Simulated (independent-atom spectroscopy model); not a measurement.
Model calculation of the specular X-ray reflectivity by Parratt recursion with Névot-Croce roughness and Henke factors; no beam divergence or background; θ is the grazing angle of incidence, not 2θ. Photon energy 8047.8 eV (λ = 1.5406 Å).

Q: A film of Cr lies on SiC (density 3.21 g/cm³, roughness 0.52 nm). What thickness, density and surface roughness give this curve?

(θ (°), log₁₀ R): (0.080, -0.02), (0.110, -0.03), (0.140, -0.04), (0.170, -0.05), (0.200, -0.06), (0.230, -0.07), (0.260, -0.09), (0.290, -0.11), (0.320, -0.16), (0.350, -0.25), (0.380, -0.57), (0.410, -0.80), (0.440, -1.09), (0.470, -1.42), (0.500, -1.29), (0.530, -1.58), (0.560, -1.98), (0.590, -1.74), (0.620, -1.78), (0.650, -2.21), (0.680, -2.36), (0.710, -2.08), (0.740, -2.16), (0.770, -2.60), (0.800, -2.71), (0.830, -2.41), (0.860, -2.45), (0.890, -2.83), (0.920, -3.07), (0.950, -2.74), (0.980, -2.69), (1.010, -2.97), (1.040, -3.37), (1.070, -3.09), (1.100, -2.93), (1.130, -3.09), (1.160, -3.52), (1.190, -3.47), (1.220, -3.19), (1.250, -3.22), (1.280, -3.55), (1.310, -3.80), (1.340, -3.50), (1.370, -3.39), (1.400, -3.58), (1.430, -3.97), (1.460, -3.85), (1.490, -3.61), (1.520, -3.66), (1.550, -3.98), (1.580, -4.17), (1.610, -3.89), (1.640, -3.80), (1.670, -3.98), (1.700, -4.32), (1.730, -4.22), (1.760, -4.01), (1.790, -4.05), (1.820, -4.32), (1.850, -4.50)

A: The curve was made with thickness 31.8 nm, density 6.94 g/cm³ and roughness 0.31 nm. In a fit the fringe spacing fixes the thickness, the fringe contrast, and the critical angle where the film's is the higher one, the density, and the decay at high angle the roughness. Three successive clear minima on this grid, from 1.43° to 1.7°, give λ/(2Δsin θ) ≈ 33 nm without a refraction correction.
